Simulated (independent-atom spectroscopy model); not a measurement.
## X-ray reflectivity of La₂O₃ / InP

Model calculation of the specular X-ray reflectivity by Parratt recursion with Névot-Croce roughness and Henke factors; no beam divergence or background; θ is the grazing angle of incidence, not 2θ. Photon energy 8047.8 eV; layers from the top.

```
layer  density (g/cm³)  thickness (nm)  roughness of its top (nm)
La₂O₃             6.01            4.09                        0.9
  InP             4.81       substrate                       0.66
```

| θ (°) | log₁₀ R |
| --- | --- |
| 0.1 | -0.04 |
| 0.15 | -0.07 |
| 0.2 | -0.10 |
| 0.25 | -0.16 |
| 0.3 | -0.41 |
| 0.35 | -0.98 |
| 0.4 | -1.32 |
| 0.45 | -1.58 |
| 0.5 | -1.80 |
| 0.55 | -2.00 |
| 0.6 | -2.20 |
| 0.65 | -2.39 |
| 0.7 | -2.58 |
| 0.75 | -2.78 |
| 0.8 | -2.98 |
| 0.85 | -3.18 |
| 0.9 | -3.40 |
| 0.95 | -3.62 |
| 1 | -3.86 |
| 1.05 | -4.09 |
| 1.1 | -4.32 |
| 1.15 | -4.53 |
| 1.2 | -4.71 |
| 1.25 | -4.84 |
| 1.3 | -4.94 |
| 1.35 | -5.02 |
| 1.4 | -5.09 |
| 1.45 | -5.17 |
| 1.5 | -5.25 |
| 1.55 | -5.35 |
| 1.6 | -5.46 |
| 1.65 | -5.59 |
| 1.7 | -5.73 |
| 1.75 | -5.90 |
| 1.8 | -6.08 |
| 1.85 | -6.28 |
| 1.9 | -6.50 |
| 1.95 | -6.76 |
| 2 | -7.05 |
| 2.05 | -7.38 |
| 2.1 | -7.80 |
| 2.15 | -8.35 |

The reflectivity stays below one half from 0.3° on. Away from its ends the grid shows no minima deeper than 0.02 in log₁₀ R, and log₁₀ R is -8.3 at 2.15°.
